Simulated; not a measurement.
How far is PAW off for YTl₃?

```
Y Tl
1.0
     4.58640    0.00000    0.00000
     0.00000    4.58640    0.00000
     0.00000    0.00000    4.68000
Y Tl
1 3
Direct
  0.00000 0.00000 0.00000
  0.00000 0.50000 0.50000
  0.50000 0.00000 0.50000
  0.50000 0.50000 0.00000
```

Atoms are numbered in the order listed.

The cell is COD entry 1527196, as deposited and not checked against the literature; nothing was relaxed. The listed cell was then made from it by scaling, straining or moving an atom.

No spin–orbit coupling, which matters for the heavy atoms here.

All numbers are computed: DFT, LDA, PAW with the program's default frozen-core files, scalar-relativistic; DFT, LDA, all-electron PAW with datasets made for the crystal, scalar-relativistic; DFT, LDA, all-electron LAPW, scalar-relativistic.

For PAW: a Γ-centred 8×8×8 k mesh, Fermi–Dirac smearing of 0.08 eV, cutoff 420 eV, no spin polarisation; the PAW files were made with PBE, and the program remakes their frozen cores for this functional. The crystal-made all-electron datasets (AE datasets) take a cutoff of 260 eV at this cell. LAPW targets a basis error of 0.5 meV/atom. The runs share mesh, smearing and spin set-up. Plane-wave (PAW) pressures include the program's estimate of the Pulay term.

Stress and pressure are positive in compression.

The change that made this cell: equal xx and yy strain of -2 %.

No spin–orbit coupling: at heavy atoms the gradients can be off by tens of per cent for that reason.

In a metal, gradients converge slowly with the k mesh: the values move by tens of per cent from one mesh to another, at times in sign, so only the comparison on one mesh counts.

```tsv
quantity	PAW	AE datasets	LAPW
pressure (GPa)	0.02	0.03	0.04
stress xx (GPa)	0.34	0.35	0.35
stress zz (GPa)	-0.60	-0.59	-0.59
largest principal field gradient Vzz at Y1 (10²¹ V/m²)	0.71	0.71	–
largest principal field gradient Vzz at Tl2 (10²¹ V/m²)	26.48	26.13	–
largest principal field gradient Vzz at Tl4 (10²¹ V/m²)	28.09	27.68	–
```

PAW's pressure differs from the LAPW value by about 0.01 GPa or less. Datasets made for the crystal and LAPW share parts of one code, so their agreement isn't an independent check.

Timing: 3 timed runs behind this (inputs of 4 atoms) took 8.2 to 95 s of wall time each, on one thread of Intel Xeon 6975P-C (Granite Rapids). Launch command: `dft run input.yaml --threads 1 --pin off --max-ram 4096MiB --backend cpu --events-out ev --progress --plain --runs-dir out`. The hosts were shared with other jobs. The program was a development build.
